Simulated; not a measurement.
BP2:
```xyz
6
Lattice="4.5670 0.0000 0.0000 0.0000 4.5670 0.0000 0.0000 0.0000 30.0000" Properties=species:S:1:pos:R:3 pbc="T T F"
B      0.0000     0.0000    15.0000
B      2.2835     2.2835    15.0000
P      0.7630     3.0465    15.9927
P      3.8040     1.5205    15.9927
P      3.0465     3.8040    14.0073
P      1.5205     0.7630    14.0073
```
Free-standing layer in the xy plane with vacuum along z and no interaction between images.

Relaxed with PBE.

All from DFT-PBE with PAW potentials, unless another level is named. Give the dynamical stability at Γ.

no clearly imaginary mode.

And the highest zone-centre frequency?

663 cm^-1.

Space group P-42_1m (buckled pentagonal (penta-graphene)-type). The layer was typed in or built on a layer type; whether it exists free-standing was not checked. Symmetry was held in the PBE relaxation. As this level gives no gap, phonon frequencies hold no LO–TO term and depend on the k-mesh and smearing (Fermi–Dirac, 0.1 eV here).

Potentials: the later of the program's two PAW sets.
